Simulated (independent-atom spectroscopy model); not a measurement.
Data sheet for Ca₃C₃Cl₂ from an independent-atom model

Density 2.541 g/cm³ (from a DFT-relaxed cell); formula mass 227 g/mol; mass fractions Ca 52.9 %, C 15.9 %, Cl 31.2 %.

**Electron mean free paths.** Computed with TPP-2M (inelastic) and free-atom Dirac partial waves (elastic, transport); the effective attenuation length for overlayers is L = λ(1 − 0.738 ω) with albedo ω = λ/(λ + λ_tr). The TPP-2M gap parameter is set to 0, which shortens the paths if the solid is an insulator. Both formulas are extrapolated above 2 keV.

TPP-2M valence count per formula unit: 32; free-electron plasmon energy 17.2 eV.

```tsv
energy (eV)	inelastic λ (nm)	elastic (nm)	transport (nm)	albedo	attenuation length (nm)
200	0.749	0.496	1.61	0.318	0.574
300	0.968	0.629	2.59	0.272	0.774
500	1.38	0.855	5.00	0.217	1.16
975	2.29	1.31	12.8	0.152	2.03
1200	2.69	1.51	17.4	0.134	2.42
1400	3.04	1.68	21.8	0.122	2.76
8670	13.8	6.89	413	0.032	13.5
10000	15.6	7.75	526	0.029	15.2
```

**Photoelectron survey.** Peak areas are calculated for a homogeneous solid (computed cross sections, dipole angular factors, TPP-2M paths, tabulated binding energies of the elements, no chemical shifts). The TPP-2M gap parameter is set to 0, which shortens the paths if the solid is an insulator. At this photon energy non-dipole terms are ignored and TPP-2M is extrapolated. Listed are full shells bound by more than 14 eV, with kinetic energy above 150 eV and area above 1 % of the strongest (a doublet is listed only if both partners pass the cuts on binding and kinetic energy, and then whole if its stronger partner passes 1 %); Auger lines and the 2s levels of N, O and F are left out, and shallow levels are bands in real solids.

Conditions: photon energy 2984.3 eV, 90° between source and analyser.

```
binding energy (eV)  assignment  relative intensity
               18.0        C 2s                 1.2
               18.0       Cl 3s                 4.8
               25.4       Ca 3p                10.0
               44.3       Ca 3s                14.7
              200.0    Cl 2p3/2                15.8
              202.0    Cl 2p1/2                 8.1
              270.0       Cl 2s                42.2
              284.2        C 1s                22.5
              346.2    Ca 2p3/2                55.9
              349.7    Ca 2p1/2                29.0
              438.4       Ca 2s               100.0
             2822.0       Cl 1s                90.4
```

**Electron-excited X-ray lines.** Simulated for a thin foil from relativistic binary-encounter-Bethe cross sections with tabulated yields, Coster-Kronig feeding and branching; no absorption or detector response. Only a fixed set of main lines is modelled (Kα, Kβ; from Sc Lℓ, Lη, Lα, Lβ1-4,6,15, Lγ1-3; from Gd Mα and Mβ, which are rough), and Siegbahn partners within 80 eV are merged at their weighted mean. Lines under 0.5 % are left out.

Conditions: 60 keV beam, spectrum up to 10 keV.

```tsv
energy (keV)	assignment	relative intensity
0.277	C Kα1,2	46.5
2.622	Cl Kα1,2	66.5
2.816	Cl Kβ1,3	5.4
3.690	Ca Kα1,2	100.0
4.013	Ca Kβ1,3	12.6
```

**X-ray fluorescence.** Calculated with the Sherman equation for a thick sample under monochromatic light: primary fluorescence only, ideal detector. Only a fixed set of main lines is modelled (Kα, Kβ; from Sc Lℓ, Lη, Lα, Lβ1-4,6,15, Lγ1-3; from Gd Mα and Mβ, which are rough), and Siegbahn partners within 80 eV are merged at their weighted mean. Lines under 1 keV or 0.3 % are left out.

Conditions: 17.479 keV photons, incidence 90°, take-off 30° from the surface.

```csv
energy (keV),assignment,relative intensity,depth (μm)
2.622,"Cl Kα1,2",26.4,6.6
2.816,"Cl Kβ1,3",2.6,7.9
3.690,"Ca Kα1,2",100.0,5.3
4.013,"Ca Kβ1,3",15.8,6.7
```

The depth is the 1/e sampling depth of each line in this geometry.
